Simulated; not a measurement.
# Computed energy against volume: TiN (rock salt)

TiN (rock salt), conventional cell a = b = c = 4.247 Å, α = β = γ = 90.00°. The calculation uses the primitive cell of 2 atoms, to which meshes and values per cell refer.

The volume is varied about the relaxed value V₀ at fixed cell shape. Symmetry pins the atoms to their sites.

Method: PBE (plane waves to 420 eV, PAW, scalar-relativistic). k mesh 19×19×19 (Γ-centred), Fermi-Dirac smearing 0.05 eV. The energy includes the smearing's −TS. Stress and pressure are positive under compression. The relaxation of TiN began in Pnma and ended in this group. TiN is run without spin polarisation. TiN was relaxed with its symmetry unable to fall. ΔE is measured from the relaxed starting cell.

```json
[
 {"V/V₀": "0.840", "ΔE (kJ/mol of atoms)": "27.7", "P (GPa)": "69.8"},
 {"V/V₀": "0.880", "ΔE (kJ/mol of atoms)": "14.4", "P (GPa)": "46.4"},
 {"V/V₀": "0.920", "ΔE (kJ/mol of atoms)": "5.9", "P (GPa)": "27.5"},
 {"V/V₀": "0.960", "ΔE (kJ/mol of atoms)": "1.4", "P (GPa)": "12.3"},
 {"V/V₀": "1.000", "ΔE (kJ/mol of atoms)": "0.0", "P (GPa)": "0.0"},
 {"V/V₀": "1.040", "ΔE (kJ/mol of atoms)": "1.2", "P (GPa)": "-10.0"},
 {"V/V₀": "1.080", "ΔE (kJ/mol of atoms)": "4.5", "P (GPa)": "-18.1"},
 {"V/V₀": "1.120", "ΔE (kJ/mol of atoms)": "9.4", "P (GPa)": "-24.6"},
 {"V/V₀": "1.160", "ΔE (kJ/mol of atoms)": "15.7", "P (GPa)": "-29.9"}
]
```

Derived quantities:

| Property | Value |
|---|---|
| Pressure at the smallest volume | 69.8 GPa |
| Energy cost of the largest compression | 287 meV/atom |
| Energy cost of the largest expansion | 163 meV/atom |
| Bulk modulus B₀ (third-order Birch-Murnaghan fit) | 276 GPa |
| Pressure derivative B₀′ (fit) | 4.2 |
| Equilibrium volume of the fit | 9.58 Å³/atom |
| Pressure for 5 % compression (fit) | 15.8 GPa |

(A scan under strain: stresses follow from slopes of the energy per volume, elastic moduli from its curvatures.)
